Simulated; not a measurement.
Al$_{2}$O$_{3}$ in space group Pnma (No. 62; Pearson symbol oP20) at seven volumes, plane-wave PAW PBE, shape and atoms relaxed at each. One row is withheld.

| V (Å³/atom) | P (GPa) | gap on the k-mesh (eV) |
|---|---|---|
| 7.972 | 22.06 | 5.12 |
| 8.235 | ? | ? |
| 8.498 | 6.26 | 4.31 |
| 8.761 | 0.00 | 3.97 |
| 9.024 | -5.31 | 3.67 |
| 9.287 | -9.68 | 3.41 |
| 9.549 | -12.95 | 3.22 |

### Question
Fit the shown pressures and predict the withheld one.

### Answer
P = (3/2)B₀(x^(7/2) − x^(5/2))[1 + (3/4)(B′ − 4)(x − 1)] with x = (V₀/V)^(2/3). Least squares on the six rows gives V₀ = 8.760 Å³/atom, B₀ = 187 GPa, B′ = 4.81. At V = 8.235, x = 1.0421 and P = 13.41 GPa. The run itself gave 13.57 GPa.

### Question
Do the same for the gap.

### Answer
A parabola in y = ln(V/V₀) gives E_g = 3.97 + (-10.4)y + (19)y² eV; at y = -0.0618 that is 4.69 eV. The run gave 4.69 eV.

A made-up cell: these elements were put on the sites of a structure type; neither database checked (COD, Materials Project) lists it. It is not the phase usual at ambient conditions (space group No. 167). The PBE relaxation kept the symmetry of its start; its stability against distortions is not shown here.

Potentials: the later of the program's two PAW sets.
